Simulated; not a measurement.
Relaxed-ion elastic tensor of LaF3 in space group P6_3/mmc (No. 194; La on 2c, F on 4f, F on 2b) in GPa (Voigt order), DFT-PBEsol with PAW potentials; density 6.05 g/cm³, 13.45 Å³ per atom.

```
 169   130  61.4   0.0   0.0   0.0
 130   169  61.4   0.0   0.0   0.0
61.4  61.4   250   0.0   0.0   0.0
 0.0   0.0   0.0  25.1   0.0   0.0
 0.0   0.0   0.0   0.0  25.1   0.0
 0.0   0.0   0.0   0.0   0.0  19.5
```

Problem. Is the crystal mechanically stable?

Solution. Yes: the smallest eigenvalue of C is 19.5 GPa.

Problem. Work out the Voigt, Reuss and Hill averages.

Solution. K_V = 122, K_R = 122, K_H = 122; G_V = 36.3, G_R = 25.9, G_H = 31.1 GPa.

Problem. Give Young's modulus, Poisson's ratio, Pugh's ratio and the universal anisotropy index.

Solution. E = 9KG/(3K + G) = 86.0 GPa; ν = 0.38; K/G = 3.91 (ductile by the Pugh limit of 1.75); A_U = 5G_V/G_R + K_V/K_R − 6 = 2.02.

Problem. Estimate the sound speeds and the Debye temperature.

Solution. v_l = √((K + 4G/3)/ρ) = 5190 m/s, v_t = √(G/ρ) = 2270 m/s, mean 2560 m/s; Θ = (h/k)(3n/4πV)^(1/3) v_m = 321 K.

Problem. Solve the Christoffel equation for the three sound speeds along x, y, z.

Solution. Eigenvalues of C_ijkl n_j n_l equal ρv². In km/s, slowest first: x 1.79, 2.04, 5.29; y 1.79, 2.04, 5.29; z 2.04, 2.04, 6.43.

Problem. How much does each axis shrink under pressure?

Solution. Linear compressibilities β_i = Σ_j S_ij (j = 1 to 3): x 2.8, y 2.8, z 2.6 per TPa.

The first step of the workflow began from a Materials Project structure, measured or hypothetical; the Crystallography Open Database files this formula in space group No. 194, but the cells were not matched. Its standing as an ambient phase is unchecked. The PBEsol relaxation kept the symmetry of its start. At this level the phase is dynamically unstable (imaginary phonons). Spin–orbit coupling is left out wherever it is not named.

Potentials: the later of the program's two PAW sets.
